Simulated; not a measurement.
An input:

Input:
```yaml
crystal:
  lattice:
    - [2.175552714, 1.2560559451, 3.8485730138]
    - [-2.175552714, 1.2560559451, 3.8485730138]
    - [0.0, -2.5121118902, 3.8485730138]
  atoms:
    - { symbol: Sb, position: [0.2312760297, 0.2312760297, 0.2312760297] }
    - { symbol: Sb, position: [0.7687239703, 0.7687239703, 0.7687239703] }
kpoints:
  mp_grid: { grid: [8, 8, 8] }
hamiltonian:
  xc: r2scan
  pseudopotentials: { paw: { folder: ./paw }, kind: paw }
scf:
  occupations: { method: gaussian, width: 0.01 }
relax:
  f_tol: 0.01
  max_steps: 60
  cell: { stress_tol: 0.008 }
output: { eigenvalues: true }
```

### Question
How many symmetry operations and irreducible k-points will the run report?

### Answer
12 operations, 65 of 512 k-points.

### Question
With a cutoff of 500 eV, how many plane waves at Γ?

### Answer
1593.

It took around 90 core-seconds (rough) on shared server cores.

Space group R-3m (A7 (α-As type)). The cell was relaxed with r²SCAN under the symmetry of its start. Spin–orbit coupling is left out wherever it is not named.

Potentials: the earlier of the program's two PAW sets. The files were generated under PBE; for other functionals the program regenerates the frozen cores, and for LDA and PBEsol the local potential too.

The program is a plane-wave DFT code.
